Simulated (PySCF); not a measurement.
## What different calculations give for the cation CH3Te⁺ (SMILES C[Te+])

**Molecular properties.** Highest occupied level: -12.98 eV (PBE0/def2-TZVPD, PySCF) [1]. Highest occupied level: -15.25 eV (ωB97X/def2-TZVPD, PySCF) [1]. Mean static polarisability: 40.9 bohr³ (PBE0/def2-TZVPD, PySCF) [1]. Mean static polarisability: 40.4 bohr³ (ωB97X/def2-TZVPD, PySCF) [1]. Orbital gap: 1.27 eV (PBE0/def2-TZVPD, PySCF) [1]. Orbital gap: 5.74 eV (ωB97X/def2-TZVPD, PySCF) [1].

[1] gas phase, charge +1, run as a closed-shell singlet (a triplet may lie lower), geometry B3LYP-D3(BJ)/def2-TZVP.

Each value carries the errors of the level beside it; levels differ from row to row.
